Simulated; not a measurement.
Starting cell, MgSe (wurtzite):

```yaml
crystal:
  lattice:
    - [8.34292, 0.00000, 0.00000]
    - [-2.08573, 3.61259, 0.00000]
    - [0.00000, 0.00000, 6.71601]
  atoms:
    - { symbol: Mg, position: [0.33333, 0.33333, 0.49784] }
    - { symbol: Mg, position: [0.83333, 0.33333, 0.49784] }
    - { symbol: Mg, position: [0.16667, 0.66667, 0.99784] }
    - { symbol: Mg, position: [0.66667, 0.66667, 0.99784] }
    - { symbol: Se, position: [0.33333, 0.33333, 0.87716] }
    - { symbol: Se, position: [0.83333, 0.33333, 0.87716] }
    - { symbol: Se, position: [0.16667, 0.66667, 0.37716] }
    - { symbol: Se, position: [0.66667, 0.66667, 0.37716] }
```

The atoms are displaced by Q × the pattern below (from a DFPT mode at M = (0.5, 0.0, 0.0), largest move 1; Q in Å), at fixed cell. (q is in reciprocal vectors of the primitive cell; the cell shown is doubled to hold the pattern.)

```csv
atom,x,y,z
Mg1,0.500,-0.866,0.000
Mg2,-0.500,0.866,0.000
Mg3,0.500,-0.866,0.000
Mg4,-0.500,0.866,0.000
Se5,-0.153,0.264,0.000
Se6,0.153,-0.264,0.000
Se7,-0.153,0.264,0.000
Se8,0.153,-0.264,0.000
```

Level of theory: LDA (plane waves to 420 eV, PAW, scalar-relativistic). k mesh 9×9×5 (Γ-centred), Fermi-Dirac smearing 0.05 eV. The energy includes the smearing's −TS. MgSe was relaxed with its symmetry unable to fall. This structure of MgSe comes from the Materials Project and wasn't matched to a measured cell, so whether it has been observed is unchecked; the measured ambient cells at hand have space group No. 225. The zero of ΔE is the undisplaced structure.

| Q (Å) | ΔE (meV/cell) |
|---|---|
| -0.180 | 599 |
| -0.120 | 262 |
| -0.060 | 65 |
| 0.000 | 0 |
| 0.060 | 65 |
| 0.120 | 262 |
| 0.180 | 599 |

Which DFPT wavenumber at M = (0.5, 0.0, 0.0) belongs to this mode?
(A) 278 cm⁻¹
(B) 102 cm⁻¹
(C) 146 cm⁻¹
(D) 51 cm⁻¹

A, 278 cm⁻¹. The curvature of the scan gives 278 cm⁻¹

(A displaced cell: forces are minus the slopes of the energy, force constants its curvatures, and phonons follow from these.)
